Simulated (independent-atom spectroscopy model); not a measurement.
**X-ray reflectivity of Bi₂Se₃ / Nb / InP**

Calculated: specular X-ray reflectivity by Parratt recursion with Névot-Croce roughness and Henke factors; no beam divergence or background; θ is the grazing angle of incidence, not 2θ. Photon energy 17479.3 eV; layers from the top.

```
 layer  density (g/cm³)  thickness (nm)  roughness of its top (nm)
Bi₂Se₃             6.65            29.8                       0.57
    Nb             8.25            3.32                       0.39
   InP             4.81       substrate                       0.67
```

| θ (°) | log₁₀ R |
| --- | --- |
| 0.06 | -0.04 |
| 0.07 | -0.05 |
| 0.08 | -0.06 |
| 0.09 | -0.07 |
| 0.1 | -0.08 |
| 0.11 | -0.10 |
| 0.12 | -0.12 |
| 0.13 | -0.15 |
| 0.14 | -0.20 |
| 0.15 | -0.32 |
| 0.16 | -0.61 |
| 0.17 | -0.79 |
| 0.18 | -0.96 |
| 0.19 | -1.39 |
| 0.2 | -1.38 |
| 0.21 | -1.27 |
| 0.22 | -1.45 |
| 0.23 | -1.98 |
| 0.24 | -2.12 |
| 0.25 | -1.74 |
| 0.26 | -1.67 |
| 0.27 | -1.90 |
| 0.28 | -2.50 |
| 0.29 | -2.78 |
| 0.3 | -2.20 |
| 0.31 | -2.02 |
| 0.32 | -2.13 |
| 0.33 | -2.54 |
| 0.34 | -3.46 |
| 0.35 | -2.89 |
| 0.36 | -2.45 |
| 0.37 | -2.37 |
| 0.38 | -2.54 |
| 0.39 | -3.04 |
| 0.4 | -3.96 |
| 0.41 | -3.14 |
| 0.42 | -2.78 |
| 0.43 | -2.73 |
| 0.44 | -2.91 |
| 0.45 | -3.41 |
| 0.46 | -4.16 |
| 0.47 | -3.49 |
| 0.48 | -3.15 |
| 0.49 | -3.09 |
| 0.5 | -3.26 |
| 0.51 | -3.67 |
| 0.52 | -4.21 |
| 0.53 | -3.87 |
| 0.54 | -3.55 |
| 0.55 | -3.48 |

The reflectivity stays below one half from 0.15° on. Away from its ends the grid shows 7 minima deeper than 0.02 in log₁₀ R, and log₁₀ R is -3.5 at 0.55°.
